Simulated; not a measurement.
**Zr$_{3}$Zn: distorted cells**

All numbers below come from DFT PBE, scalar-relativistic, plane waves, PAW.

Cutoff 420 eV; k points 10×10×12 on the computed 4-atom cell (Γ-centred); Gaussian smearing, width 0.10 eV; no spin polarisation.

Reference cell:

```yaml
crystal:
  lattice:
    - [-2.14018, 2.14018, 4.49101]
    - [2.14018, -2.14018, 4.49101]
    - [2.14018, 2.14018, -4.49101]
  atoms:
    - { symbol: Zr, position: [0.75000, 0.25000, 0.50000] }
    - { symbol: Zr, position: [0.25000, 0.75000, 0.50000] }
    - { symbol: Zr, position: [0.50000, 0.50000, 0.00000] }
    - { symbol: Zn, position: [0.00000, 0.00000, 0.00000] }
```

Each variant moves atoms of this cell by the vectors given, if any (Å), and then applies a symmetric strain (tensor components, Cartesian axes). The reference cell isn't relaxed at this level. Energies are per atom at zero smearing, counted from the lowest variant. Pressure is positive in compression.

1. strain (xx yy zz yz xz xy, %) -3.04 -2.55 -1.29 -0.86 0.81 -0.24; moves: Zr1 (-0.049, -0.017, 0.050); Zr2 (0.070, 0.017, -0.003); Zr3 (-0.008, -0.033, -0.009); Zn4 (-0.013, 0.033, -0.038)
2. strain (xx yy zz yz xz xy, %) 2.92 2.92 5.92 0.07 0.07 0.58; moves: Zr1 (0.014, -0.014, 0.000); Zr2 (0.023, -0.023, 0.000); Zr3 (-0.004, 0.004, 0.000); Zn4 (-0.033, 0.033, 0.000)
3. strain (xx yy zz yz xz xy, %) -1.29 -3.08 -1.64 -3.91 1.77 6.00; moves: Zr1 (-0.018, -0.042, -0.072); Zr2 (0.018, 0.042, 0.072)

| result | ΔE (meV/atom) | P (GPa) | largest force (eV/Å) |
| --- | --- | --- | --- |
| A | 10.3 | -8.14 | 0.17 |
| B | 84.3 | 9.74 | 0.44 |
| C | 0.0 | 8.70 | 1.03 |

Which variant gave which result?

A is 2, B is 3, C is 1.

Cost: 3 timed runs behind this (PBE single point; inputs of 4 atoms) took 86 s to 2.4 min of wall time each, on one thread (processor not recorded). Launch command: `dft run input.yaml --threads 1 --pin off --max-ram 1331MiB --backend cpu --events-out ev --progress --plain --runs-dir out`. The program was a development build.
